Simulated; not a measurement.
YGe$_{2}$N$_{4}$:
```xyz
7
Lattice="3.2319 0.0000 0.0000 -1.6159 2.7989 0.0000 0.0000 0.0000 41.0000" Properties=species:S:1:pos:R:3 pbc="T T F"
N      0.0000     1.8659    16.7223
Ge     1.6159     0.9330    17.2962
N      1.6159     0.9330    19.1554
Y      0.0000     0.0000    20.5000
N      0.0000     1.8659    21.8446
Ge     0.0000     1.8659    23.7038
N      1.6159     0.9330    24.2777
```
The run is spin-polarised; directions of the spins, atom by atom: 0 0 ↑ 0 ↑ 0 0.
The layer is periodic in x and y and isolated along z.

Relaxed with PBE.

### Question
All from plane-wave PAW PBE, unless another level is named. Give the electronic character.

### Answer
metallic.

### Question
What about the work function?

### Answer
6.76 eV.

Space group P-3m1 (MA2Z4 (octahedral core, outer Z over the far inner Z)-type). The layer was typed in or built on a layer type; whether it exists free-standing was not checked. The cell was relaxed with PBE under the symmetry of its start; whether a distortion lowers the energy is not shown. The final state is ferromagnetic, the only order run, not a proven ground state. The moments sit mainly on the two inner N atoms; an antiparallel order of the two is not shown. No Hubbard U is applied.

Potentials: the later of the program's two PAW sets.
